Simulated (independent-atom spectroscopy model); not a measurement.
Model calculation of the angle-resolved photoelectron peak ratio of a uniform film on a substrate, with effective attenuation lengths from TPP-2M inelastic mean free paths (nominal band gaps) corrected for elastic scattering by the single-scattering albedo, Dirac-Hartree-Slater cross sections, magic-angle geometry in the dipole approximation. Angles are from the surface normal. Film Zr (5.81 g/cm³) on InP (4.81 g/cm³), photon energy 9251.7 eV, peaks Zr 2s (film) and In 2p3/2 (substrate).

Attenuation lengths: 9.81 nm for the film peak in the film, 8.22 nm for the substrate peak in the film and 8.48 nm in the substrate.

Question: The model is R = R∞·[1 − exp(−d/(L_f cos θ))]/exp(−d/(L_s cos θ)), with L_f and L_s the lengths of the film and substrate peaks in the film, and R∞ = 0.9191 the ratio of the two bulk signals. How thick is the film?

| emission angle (°) | film/substrate ratio |
| --- | --- |
| 0 | 0.0566 |
| 10 | 0.0575 |
| 20 | 0.0604 |
| 30 | 0.0658 |
| 40 | 0.0749 |
| 45 | 0.0815 |
| 50 | 0.0901 |
| 55 | 0.102 |

Answer: d = 0.58 nm. At normal emission 1 − exp(−d/L_f) = 0.0574 and exp(−d/L_s) = 0.932, which gives R ≈ 0.0566.
